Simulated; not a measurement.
CdTe:
```yaml
crystal:
  lattice:
    - [0.00000, 2.96508, 2.96508]
    - [2.96508, 0.00000, 2.96508]
    - [2.96508, 2.96508, 0.00000]
  atoms:
    - { symbol: Cd, position: [0.00000, 0.00000, 0.00000] }
    - { symbol: Te, position: [0.50000, 0.50000, 0.50000] }
```

Relaxed with LDA. Special points in fractions of this cell's reciprocal vectors: Γ (0.000, 0.000, 0.000); X (0.500, 0.000, 0.500); U (0.625, 0.250, 0.625); K (0.375, 0.375, 0.750); L (0.500, 0.500, 0.500); W (0.500, 0.250, 0.750).

### Question
List the band energies nearest the Fermi level at these points for the unnamed program at the LDA level (PAW).

### Answer
In eV from the Fermi level; about four levels below and three above (degenerate sets whole), none deeper than 8.9 eV; points with the same levels are listed once.

```json
[
 {"k": "Γ", "below": "-8.36 -8.36 -8.36 -0.53 -0.53 -0.53", "above": "0.59 7.30 7.30 7.30"},
 {"k": "X", "below": "-4.60 -2.34 -2.34 -1.44", "above": "4.18 9.58 9.58"},
 {"k": "U", "below": "-7.68 -4.24 -4.05 -1.63", "above": "0.68 5.59 7.24"},
 {"k": "L", "below": "-8.50 -8.25 -8.25 -5.62", "above": "0.05 0.05 2.64"},
 {"k": "W", "below": "-7.59 -3.75 -3.60 -3.60", "above": "2.58 4.80 6.77 6.77"}
]
```

Space group Fm-3m (rock salt). This is a known high-pressure phase of the composition, computed here at zero pressure and temperature. Symmetry was held in the LDA relaxation; its stability against distortions is not shown here. Spin–orbit coupling is left out wherever it is not named.

Potentials: the earlier of the program's two PAW sets. The files were generated under PBE; for other functionals the program regenerates the frozen cores, and for LDA and PBEsol the local potential too.
